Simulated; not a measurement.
Input deck for the program, then the block of the output on the nuclei.

The start is a COD entry.

```yaml
crystal:
  lattice:
    - [3.9744, 0.0, 0.0]
    - [0.0, 3.9744, 0.0]
    - [0.0, 0.0, 5.022]
  atoms:
    - { symbol: Pb, position: [0.0, 0.5, 0.2351] }
    - { symbol: Pb, position: [0.5, 0.0, 0.7649] }
    - { symbol: O, position: [0.0, 0.0, 0.0] }
    - { symbol: O, position: [0.5, 0.5, 0.0] }
kpoints:
  mp_grid: { grid: [8, 8, 7] }
scf:
  occupations: { method: fermi_dirac, width: 0.01 }
hamiltonian:
  xc: pbe
  pseudopotentials: { kind: paw }
output:
  forces: true
  stress: true
  populations: true
  efg: { quadrupole_moments_barn: { O: -0.02558 }, contact_densities: true }
  write_density: true
  write_potential: true
  elf: true
  volumetric_format: npy
relax:
  f_tol: 0.02
  max_steps: 60
```

```sh
dft run input.yaml --threads 1 --pin off --max-ram 3072MiB --backend cpu --events-out ev --progress --plain --runs-dir out
```

The run relaxes the ions first, and the block belongs to the relaxed positions.

Of the output, the block on the nuclei alone is shown; the set-up, the SCF iterations, energies, forces and stress are cut.

```
--- PAW observables at the nuclei: V_zz in 10²¹ V/m², potentials from the cell's mean, atoms counted from 1 ---
  atom   1  Pb V_zz =   -23.479119   η = 0.0000   by run symmetry: allowed
            electrostatic potential = -17479.825041 V   contact ρ = 16532404.460665 e/Å³
  atom   2  Pb V_zz =   -23.479119   η = 0.0000   by run symmetry: allowed
            electrostatic potential = -17479.825041 V   contact ρ = 16532404.460665 e/Å³
  atom   3  O  V_zz =    +0.212117   η = 0.0000   by run symmetry: allowed   C_q = -0.1312 MHz
            electrostatic potential = -627.051597 V   contact ρ = 2159.710605 e/Å³
  atom   4  O  V_zz =    +0.212117   η = 0.0000   by run symmetry: allowed   C_q = -0.1312 MHz
            electrostatic potential = -627.051597 V   contact ρ = 2159.710605 e/Å³
```

The relaxation (3 steps) took 45 s of wall time (45 s of CPU time) and 0.45 GiB at its peak, on 1 thread of Arm Neoverse N1 (aarch64; 36 cores open to the job, memory cap 3.0 GiB, no GPU), a shared host with a load of 0.9 a core.

Spin–orbit coupling is left out, which by the program's warning shifts gradients at and beside heavy atoms such as Pb by some per cent, and by up to a factor of two.
